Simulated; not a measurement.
**Solids that conduct heat least**

A comparison from first-principles data. When phonons scatter at every half wavelength, the thermal conductivity falls to a floor that sound speeds and atom density alone fix.

The reference row is monoclinic ZrO2. High-temperature limit of the Cahill–Pohl model. A layer 5 nm thick carries 1 GW/m².

Methods, by column: v_l, v_t, Young's modulus: LDA, elastic tensor, Hill average; volume per atom: LDA, relaxed cell; gap: LDA.

The figures follow from the printed values by these rules: κ_min = k_B n^(2/3)(v_l + 2v_t)/2.48 = 0.5567 (v_l + 2v_t)/V^(2/3); drop = flux × thickness/κ_min; relative value = κ_min/κ_min,ref.

| crystal | v_l (km/s) | v_t (km/s) | V (Å³/atom) | Young's modulus (GPa) | E_g (eV) | κ_min (W/(m·K)) | temperature drop (K) | κ_min (relative) |
|---|---|---|---|---|---|---|---|---|
| MgO (rock salt) | 9.76 | 6.06 | 8.99 | 324 | 5.03 | 2.817 | 1.8 | 1.68 |
| monoclinic ZrO2, reference | 7.20 | 4.00 | 11.35 | 245 | 3.60 | 1.675 | 3.0 | 1.00 |
| LiCl (rock salt) | 5.81 | 3.46 | 15.29 | 67.5 | 6.48 | 1.150 | 4.3 | 0.69 |
| NaF (rock salt) | 6.03 | 3.50 | 11.41 | 93.3 | 6.46 | 1.431 | 3.5 | 0.85 |
| MgSe (rock salt) | 5.49 | 3.29 | 19.59 | 116 | 1.72 | 0.925 | 5.4 | 0.55 |
| BaO (rock salt) | 4.68 | 2.50 | 20.06 | 103 | 1.68 | 0.730 | 6.8 | 0.44 |
| LiF (rock salt) | 7.67 | 4.64 | 7.47 | 151 | 9.70 | 2.469 | 2.0 | 1.47 |
| KF (rock salt) | 5.06 | 2.75 | 17.20 | 54.6 | 6.37 | 0.882 | 5.7 | 0.53 |

Runs started from generated or typed cells of the structure named: MgO; monoclinic ZrO2; MgSe. Spin–orbit coupling is left out unless named; in separate runs it moves the gap by MgSe −0.14 eV (r²SCAN); it moves the gap of monoclinic ZrO2 by under 0.05 eV; no shift is given for BaO.

Arithmetic for BaO:

κ_min = 0.5567 × (4.68 + 2 × 2.50)/20.06^(2/3) = 0.730 W/(m·K); temperature drop: 1 GW/m² × 5 nm/0.730 = 6.8 K; relative κ_min: 0.730/1.675 = 0.44.

Ranking by relative κ_min, lowest first: BaO (0.44 ± 0.019), KF (0.53 ± 0.023) ≈ MgSe (0.55 ± 0.025), LiCl (0.69 ± 0.030), NaF (0.85 ± 0.038), monoclinic ZrO2 (1.00 ± 0.044), LiF (1.47 ± 0.065), MgO (1.68 ± 0.075). The ± follows from allowances picked for this note (v_l 5 %, v_t 5 %, volume per atom 4 %), carried to first order and added in quadrature, each row's own inputs moving alone; ≈ joins neighbours closer than their two ± added in quadrature. 5 of the 7 others clearly beat the reference on this figure.

κ_min rises with Young's modulus in these rows (rank correlation 0.71 over 8 rows). The usual reason: stiff bonds mean fast sound. κ_min falls with volume per atom in these rows (rank correlation −0.95 over 8 rows). The usual reason: large atoms bring long, soft bonds and fewer oscillators per volume.

κ_min estimates the floor for disordered forms near or above the Debye temperature; it is no prediction for the crystal, which as a rule conducts more, and far more where bonds are stiff. Only crystals with gaps over 1.2 eV at this level were drawn, so that electrons carry little heat when undoped. Where several phases of a formula are at hand, those over 0.1 eV/atom above the lowest were not drawn (by r²SCAN where it compared them, else by the largest value; a layered or molecular lowest phase counts only with a dispersion term); other phases could lie lower still. Crystals of Pb, Bi, Tl or Hg, those whose gap spin–orbit coupling moves by over 0.3 eV, and those of Te, I or Sb with no such test at hand were not drawn. Each row is the phase named, which need not be the stable one under ambient conditions. Rows were sampled with a lean to familiar crystals, related or not, whatever their agreement with measurement; tables with many equal figures were not kept. Limits of the draw: no hydrogen; for moduli and speeds, an anisotropy index under 2.5, no layered crystals; no unfamiliar magnets, and cubic perovskites only if shown or known to be stable. As a rule kept out of such tables: 4f compounds, open-shell compounds run without a Hubbard term, cells found unstable in the tests at hand, cells close to a higher symmetry, and runs set to a pressure or over 12 % in volume from the crystal's fullest run.
